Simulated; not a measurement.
Input:

Input:
```yaml
crystal:
  lattice:
    - [0.0, 3.3464065809, 3.3464065809]
    - [3.3464065809, 0.0, 3.3464065809]
    - [3.3464065809, 3.3464065809, 0.0]
  atoms:
    - { symbol: Rb, position: [0.0, 0.0, 0.0] }
    - { symbol: Cl, position: [0.5, 0.5, 0.5] }
kpoints:
  mp_grid: { grid: [7, 7, 7] }
basis: { xc_grid: 2 }
hamiltonian:
  xc: pbe
  pseudopotentials: { kind: paw }
scf:
  occupations: { method: gaussian, width: 0.01 }
relax:
  f_tol: 0.01
  max_steps: 60
  cell: { stress_tol: 0.004 }
output: { eigenvalues: true }
```

Output (shortened):

```
Pseudopotential: Rb, paw, valence charge 9
Pseudopotential: Cl, paw, valence charge 7
Functional definition: PBE
Crystal: 2 atoms, lattice volume = 74.949 Å³
Basis set: ecut = 420 eV, 1459 PW (Γ), exchange–correlation on 64×64×64 points (8 copies of the dense FFT grid, shifted against one another)
Bands: 12, of which v1, the nominal top of the filled ones, is band 8 counted from 1 (7 counted from 0)
Symmetry: 48 space group operations
Space group: Fm-3m (ITA 225), of the structure as read, at distance tolerance 4.2e-5 Å
k-points: 20 of 343
SCF iter   1: F=—  HF=-4350.764802 eV  |F-HF|=—  |Δ(HF+E_count)|=         —  Δρ=1.27e-4  dr2=9.55e-6  ethr=1.77e-3  ⟨swp⟩=8.2  Hψ=1728  notcnv=0
preconditioner: auto → none
SCF iter   2: F=—  HF=-4350.765051 eV  |F-HF|=—  |Δ(HF+E_count)|=   2.49e-4  Δρ=1.21e-4  dr2=2.17e-5  ethr=5.97e-8  ⟨swp⟩=3.6  Hψ=859  notcnv=0
SCF iter   3: F=—  HF=-4350.765056 eV  |F-HF|=—  |Δ(HF+E_count)|=   5.05e-6  Δρ=7.83e-5  dr2=8.32e-6  ethr=5.97e-8  ⟨swp⟩=2.0  Hψ=300  notcnv=0
SCF iter   4: F=—  HF=-4350.765075 eV  |F-HF|=—  |Δ(HF+E_count)|=   1.90e-5  Δρ=3.80e-5  dr2=1.61e-6  ethr=5.20e-8  ⟨swp⟩=2.0  Hψ=455  notcnv=0
SCF iter   5: F=—  HF=-4350.765074 eV  |F-HF|=—  |Δ(HF+E_count)|=   2.77e-7  Δρ=2.15e-5  dr2=5.68e-7  ethr=1.01e-8  ⟨swp⟩=1.0  Hψ=240  notcnv=0
SCF iter   6: F=—  HF=-4350.765074 eV  |F-HF|=—  |Δ(HF+E_count)|=   1.52e-7  Δρ=1.02e-5  dr2=1.25e-7  ethr=3.55e-9  ⟨swp⟩=2.0  Hψ=285  notcnv=0
SCF iter   7: F=-4350.765074 eV  HF=-4350.765074 eV  |F-HF|=9.10e-9  |Δ(HF+E_count)|=   3.68e-8  Δρ=3.11e-6  dr2=1.18e-8  ethr=6.25e-10  ⟨swp⟩=4.6  Hψ=726  notcnv=0
SCF 1 converged in 7 iterations: F = -4350.765074 eV  dr2 = 1.18e-8
relax step   1: F+E_penalty+E_count = -4350.76507412 eV  Δ(F+E_penalty+E_count) = +0.000e0 eV  max|allowed force component| = 0.0 eV/Å  Δτ_max = 0.0000 Å  P = +0.040 GPa  Ω = 74.949 Å³  (7 SCF iters, dr2 threshold 1.00e-7 eV, accepted)
Crystal: 2 atoms, lattice volume = 75.042 Å³
iter 1 solved again at ethr=1.29e-8 eV; its pass at ethr=3.10e-3 eV (dr2=2.07e-6 eV) is discarded
SCF iter   1: F=—  HF=-4350.765094 eV  |F-HF|=—  |Δ(HF+E_count)|=         —  Δρ=2.95e-5  dr2=1.64e-6  ethr=1.29e-8  ⟨swp⟩=2.0  Hψ=1808  notcnv=0
preconditioner: auto → none
SCF iter   2: F=—  HF=-4350.765092 eV  |F-HF|=—  |Δ(HF+E_count)|=   2.12e-6  Δρ=1.54e-5  dr2=1.70e-7  ethr=1.02e-8  ⟨swp⟩=3.0  Hψ=384  notcnv=0
SCF iter   3: F=—  HF=-4350.765092 eV  |F-HF|=—  |Δ(HF+E_count)|=  9.50e-10  Δρ=5.92e-6  dr2=2.58e-8  ethr=1.06e-9  ⟨swp⟩=2.0  Hψ=300  notcnv=0
SCF iter   4: F=-4350.765092 eV  HF=-4350.765092 eV  |F-HF|=1.39e-9  |Δ(HF+E_count)|=   1.57e-8  Δρ=1.30e-6  dr2=1.63e-9  ethr=2.50e-11  ⟨swp⟩=5.7  Hψ=1122  notcnv=0
SCF 2 converged in 4 iterations: F = -4350.765092 eV  dr2 = 1.63e-9
relax step   2: F+E_penalty+E_count = -4350.76509185 eV  Δ(F+E_penalty+E_count) = -1.773e-5 eV  max|allowed force component| = 0.0 eV/Å  Δτ_max = 0.0000 Å  P = +0.022 GPa  Ω = 75.042 Å³  energy of the carried Pulay correction = -3.406e-7 eV  (4 SCF iters, dr2 …
Crystal: 2 atoms, lattice volume = 75.159 Å³
iter 1 solved again at ethr=1.87e-8 eV; its pass at ethr=3.10e-3 eV (dr2=2.99e-6 eV) is discarded
SCF iter   1: F=—  HF=-4350.765105 eV  |F-HF|=—  |Δ(HF+E_count)|=         —  Δρ=3.45e-5  dr2=2.29e-6  ethr=1.87e-8  ⟨swp⟩=2.0  Hψ=1808  notcnv=0
preconditioner: auto → none
SCF iter   2: F=—  HF=-4350.765102 eV  |F-HF|=—  |Δ(HF+E_count)|=   3.41e-6  Δρ=1.86e-5  dr2=2.59e-7  ethr=1.43e-8  ⟨swp⟩=2.6  Hψ=371  notcnv=0
SCF iter   3: F=—  HF=-4350.765100 eV  |F-HF|=—  |Δ(HF+E_count)|=   1.99e-6  Δρ=7.20e-6  dr2=3.93e-8  ethr=1.62e-9  ⟨swp⟩=2.0  Hψ=300  notcnv=0
SCF iter   4: F=—  HF=-4350.765100 eV  |F-HF|=—  |Δ(HF+E_count)|=   2.99e-8  Δρ=2.64e-6  dr2=7.07e-9  ethr=2.46e-10  ⟨swp⟩=2.1  Hψ=292  notcnv=0
SCF iter   5: F=-4350.765100 eV  HF=-4350.765100 eV  |F-HF|=4.13e-10  |Δ(HF+E_count)|=   5.04e-9  Δρ=5.28e-7  dr2=2.82e-10  ethr=7.74e-12  ⟨swp⟩=3.0  Hψ=997  notcnv=0
SCF 3 converged in 5 iterations: F = -4350.765100 eV  dr2 = 2.82e-10
relax step   3: F+E_penalty+E_count = -4350.76509956 eV  Δ(F+E_penalty+E_count) = -7.717e-6 eV  max|allowed force component| = 0.0 eV/Å  Δτ_max = 0.0000 Å  P = +0.000 GPa  Ω = 75.159 Å³  energy of the carried Pulay correction = -7.679e-7 eV  (5 SCF iters, dr2 …
Crystal: 2 atoms, lattice volume = 75.159 Å³
iter 1 solved again at ethr=1.46e-6 eV; its pass at ethr=3.10e-3 eV (dr2=2.34e-4 eV) is discarded
SCF iter   1: F=—  HF=-4350.765104 eV  |F-HF|=—  |Δ(HF+E_count)|=         —  Δρ=2.68e-6  dr2=2.91e-9  ethr=1.46e-6  ⟨swp⟩=3.4  Hψ=2408  notcnv=0
preconditioner: auto → none
SCF iter   2: F=—  HF=-4350.765101 eV  |F-HF|=—  |Δ(HF+E_count)|=   3.11e-6  Δρ=1.56e-6  dr2=2.39e-9  ethr=1.82e-11  ⟨swp⟩=4.0  Hψ=650  notcnv=0
SCF iter   3: F=—  HF=-4350.765101 eV  |F-HF|=—  |Δ(HF+E_count)|=  6.28e-10  Δρ=7.31e-7  dr2=4.05e-10  ethr=1.49e-11  ⟨swp⟩=2.1  Hψ=305  notcnv=0
SCF iter   4: F=—  HF=-4350.765101 eV  |F-HF|=—  |Δ(HF+E_count)|=  3.27e-11  Δρ=1.40e-7  dr2=1.23e-11  ethr=2.53e-12  ⟨swp⟩=2.0  Hψ=360  notcnv=0
SCF iter   5: F=—  HF=-4350.765101 eV  |F-HF|=—  |Δ(HF+E_count)|=  1.46e-11  Δρ=1.13e-7  dr2=7.83e-12  ethr=7.68e-14 (applied; sched 1.00e-12)  ⟨swp⟩=2.8  Hψ=393  notcnv=0
SCF iter   6: F=—  HF=-4350.765101 eV  |F-HF|=—  |Δ(HF+E_count)|=    0.00e0  Δρ=6.59e-8  dr2=2.14e-12  ethr=4.89e-14 (applied; sched 1.00e-12)  ⟨swp⟩=2.0  Hψ=278  notcnv=0
SCF iter   7: F=—  HF=-4350.765101 eV  |F-HF|=—  |Δ(HF+E_count)|=    0.00e0  Δρ=2.71e-8  dr2=3.30e-13  ethr=1.33e-14 (applied; sched 1.00e-12)  ⟨swp⟩=2.2  Hψ=324  notcnv=0
SCF iter   8: F=-4350.765101 eV  HF=-4350.765101 eV  |F-HF|=1.82e-12  |Δ(HF+E_count)|=  9.09e-13  Δρ=1.19e-8  dr2=6.65e-14  ethr=1.00e-12  ⟨swp⟩=4.2  Hψ=711  notcnv=0
SCF 4 converged in 8 iterations: F = -4350.765101 eV  dr2 = 6.65e-14
relax step   4: F+E_penalty+E_count = -4350.76510057 eV  Δ(F+E_penalty+E_count) = -1.011e-6 eV  max|allowed force component| = 0.0 eV/Å  Δτ_max = 0.0000 Å  P = +0.000 GPa  Ω = 75.159 Å³  stress off target by 1.52e-4 GPa  SCF on the basis re-selected at this …
basis re-selected at this cell: Δ(F+E_penalty+E_count) = -1.011e-6 eV, ΔP = +0.000 GPa vs the last step
the relaxation is at rest under the 48 symmetry operations that the run kept from its start: a minimum is not shown …
SCF converged after 8 iterations
Stability not checked: this state was not tested for a lower state beside it, because too few of the mixer's solves of this state at the end of the SCF gave a …
Free energy (F): -4350.765101 eV
Harris-Foulkes:  -4350.765101 eV  (|F-HF|=1.82e-12)
Internal energy: -4350.765101 eV  (E = F + TS)
E sigma→0 (E₀):  -4350.765101 eV
Fermi energy:    3.079027 eV
--- Per-component energies (eV) ---
  E_band       = -112.100130
  E_kinetic    = 354.425493
  E_local      = -831.065376  (includes V_loc(G=0)·N_el)
  E_nonlocal   = 201.511830
  E_hartree    = 228.519482
  E_xc         = -238.684141
  E_vxc        = -260.146146  (∫ρ·V_xc dr)
  E_paw        = -3277.314697  (= ΣΔE_a)
  E_vpaw       = -33.864985  (= ΣTr[D̂ρ^β])
  E_aug_tail   = 0.000089  (compensation charges beyond the density's cutoff)
  E_ewald      = -788.157780
  E_smearing   =  0.000000  (= −TS)
  E_closure    = 0.000000  (closes the sum)
  Σ components = -4350.765101   (vs F -4350.765101, Δ=0.00e0)
  [band-id]    e_kinetic+e_local+e_nonlocal+2·e_hartree+e_vxc+e_vpaw+e_augmentation_tail = -112.100131   (vs E_band -112.100130, Δ=-9.76e-7)
--- Forces (eV/Å), atoms counted from 1 ---
  atom   1  Rb     0.00000000     0.00000000     0.00000000
  atom   2  Cl     0.00000000     0.00000000     0.00000000
  max |Σ_I F_I| component: 0.0 eV/Å
--- Stress (GPa, compression-positive) ---
        0.000152       0.000000       0.000000
        0.000000       0.000152       0.000000
        0.000000       0.000000       0.000152
  P = ⅓ Tr σ = 0.0002 GPa (0.002 kbar)
--- Band table (eV; the first three rows and the last of 20) ---
  k-point 0: bands = ["-23.3916", "-11.2895", "-7.4374", "-7.4374", "-7.4374", "0.6619", "0.6619", "0.6619", "5.4962", "8.6064", "8.6064", "8.6064"]
  k-point 1: bands = ["-23.3894", "-11.2984", "-7.4396", "-7.4396", "-7.4345", "0.4841", "0.6036", "0.6036", "5.9373", "8.4609", "8.8461", "8.8461"]
  k-point 2: bands = ["-23.3843", "-11.3185", "-7.4444", "-7.4444", "-7.4281", "0.1435", "0.4780", "0.4780", "6.9899", "8.3574", "9.5255", "9.5255"]
  k-point 19: bands = ["-23.3763", "-11.2773", "-7.5921", "-7.5486", "-7.4372", "0.2429", "0.4088", "0.4338", "7.9719", "8.6030", "9.7114", "9.9174"]
--- Relaxed structure (3 steps of the walk, 3 accepted, 1 SCFs on fresh bases) ---
  F+E_penalty+E_count = -4350.76510057 eV   max|allowed force component| = 0.0 eV/Å   (the final SCF, on the basis selected at the relaxed cell)
  cell:  # Å, volume = 75.1587 Å³
    - [0.0, 3.34952386250194, 3.34952386250194]
    - [3.34952386250194, 0.0, 3.34952386250194]
    - [3.34952386250194, 3.34952386250194, 0.0]
  atoms:
    - { symbol: Rb, position: [0.0, 0.0, 0.0] }
    - { symbol: Cl, position: [0.5, 0.5, 0.5] }
```

Cost: roughly 5 core-seconds on shared cores.

The cell was relaxed with PBE under the symmetry of its start. Scalar-relativistic: spin–orbit coupling is off unless named, which matters more the heavier the elements.

Potentials: the later of the program's two PAW sets.

The program is a plane-wave DFT code.
